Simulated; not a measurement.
Raman lines of transverse zone-centre modes from DFT-PBE with PAW potentials:

ω (cm⁻¹): 583 (vs), 706 (m)

Task: Which of these materials gives this?
A. SrCl2, fluorite
B. SnO2, rutile
C. NaF, rock salt
D. AlN, rock salt

Result: B, SnO2, rutile

Space group P4_2/mnm (rutile). The cell was relaxed with PBE under the symmetry of its start; phonons on a q-mesh show no instability. Spin–orbit coupling is left out wherever it is not named.

Potentials: the later of the program's two PAW sets.
